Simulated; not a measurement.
## Li2Pd: stiffness from a series of strains

```yaml
crystal:
  lattice:
    - [4.22670, 0.00000, 0.00000]
    - [-2.11335, 3.66043, 0.00000]
    - [0.00000, 0.00000, 2.73190]
  atoms:
    - { symbol: Li, position: [0.33333, 0.66667, 0.50000] }
    - { symbol: Li, position: [0.66667, 0.33333, 0.50000] }
    - { symbol: Pd, position: [0.00000, 0.00000, 0.00000] }
```

Atoms are numbered in the order listed.

The cell comes from COD entry 1523156, which wasn't checked; take it as a given geometry.

Spin polarisation is left out, and whether a magnetic state lies lower isn't shown here.

The calculation used an electronic-structure code, DFT, LDA, all-electron LAPW, scalar-relativistic.

Sampling and basis: a Γ-centred 11×11×15 k mesh, Fermi–Dirac smearing of 0.08 eV, basis error target 0.5 meV/atom, no spin polarisation.

The strain is applied along the Cartesian axes of the cell as listed (γ is the engineering shear, twice εxy = εyz = εzx). Fractional coordinates are held (clamped ions).

σ is the change of stress from the unstrained cell, whose pressure is -4.95 GPa (positive in compression); in σ tension is positive, so slopes are stress–strain coefficients at that pressure. In a metal the k mesh adds noise.

Only quantities that a quadratic follows smoothly over the whole series are listed; rougher ones are left out.

| γ | σxy (GPa) | σyz (GPa) |
| --- | --- | --- |
| -0.0200 | -0.55 | -0.27 |
| -0.0100 | -0.27 | -0.13 |
| 0.0000 | 0.00 | 0.00 |
| 0.0200 | 0.53 | 0.25 |

Problem. Fit the series and read off the stiffness at zero strain.

Solution. Least-squares fits y = p0 + p1 x + p2 x² to the rows give σxy (GPa): p1 = 27, p2 = -27; σyz (GPa): p1 = 13, p2 = -27.

Problem. One run, at γ = 0.0100, is withheld. Predict its row.

Solution. The fits give 0.27, 0.13; the run gave 0.27, 0.13.

Time and hardware: 5 timed runs behind this (inputs of 3 atoms) took 27 s to 4.5 min of wall time each (median 4.5 min), on one thread of Arm Neoverse V1 or Intel Xeon 6975P-C (Granite Rapids). Launch command: `dft run input.yaml --threads 1 --pin off --max-ram 4096MiB --backend cpu --events-out ev --progress --plain --runs-dir out`. The hosts were shared with other jobs. The program was a development build.
